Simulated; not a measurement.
A generated cell, not matched to a known phase here, of BaReO3: Pm-3m (No. 221), cP5, cubic perovskite type; a = 3.992 Å, b = 3.992 Å, c = 3.992 Å, α = 90.00°, β = 90.00°, γ = 90.00°; Ba 1a (0.000, 0.000, 0.000); Re 1b (0.500, 0.500, 0.500); O 3c (0.000, 0.500, 0.500). Calculation: PBEsol (plane waves to 420 eV, PAW, scalar-relativistic). Element references, the lowest calculated here: Re (P6₃/mmc), Ba (Im-3m), O (C2/m, ferromagnetic, forced by one molecule a cell; α-O2 is antiferromagnetic); gases are represented by their molecular solids.

**Question.** What formation energy of this Pm-3m form of BaReO3 from the elements does PBEsol give?

**Answer.** -2.12 eV/atom.

A lower structure of this composition may exist.

Static energies, no anion corrections, no zero-point energy. Values are rounded to 0.01 eV/atom. Not shown to be the ambient phase of their composition (a lower form may be missing, and a cell relaxed within its start's symmetry can be a saddle point): BaReO3 (Pm-3m). Spin-orbit coupling is missing from these energies, which matters for elements this heavy. The compounds carry no spin polarisation. No Hubbard U is applied.
